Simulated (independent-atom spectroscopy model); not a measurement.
## Cr₂B: photoelectron survey

Material: Cr₂B, density 6.572 g/cm³ (from a cell in the Crystallography Open Database). Peak areas are calculated for a homogeneous solid (computed cross sections, dipole angular factors, TPP-2M paths, tabulated binding energies of the elements, no chemical shifts). The TPP-2M gap parameter is set to 0, which shortens the paths if the solid is an insulator. At this photon energy non-dipole terms are ignored and TPP-2M is extrapolated. Listed are full shells bound by more than 14 eV, with kinetic energy above 150 eV and area above 1 % of the strongest (a doublet is listed only if both partners pass the cuts on binding and kinetic energy, and then whole if its stronger partner passes 1 %); Auger lines and the 2s levels of N, O and F are left out, and shallow levels are bands in real solids.

Input settings:

```yaml
task: "xps"
elements: ["Cr", "B"]
counts: [2, 1]
density: 6.572   # g/cm^3
photon_energy: 9251.7   # eV
source_analyser_angle: 45   # deg
valence_electrons: 15
tpp_gap_parameter: 0.0   # eV
```

Conditions: photon energy 9251.7 eV, 45° between source and analyser.

```csv
binding energy (eV),assignment,relative intensity
42.2,Cr 3p,1.3
74.1,Cr 3s,2.3
574.1,Cr 2p3/2,6.4
583.8,Cr 2p1/2,3.4
696.0,Cr 2s,15.9
5989.0,Cr 1s,100.0
```

No peak is listed for B: its lines are not excited, lie outside the range or fall under the cut.
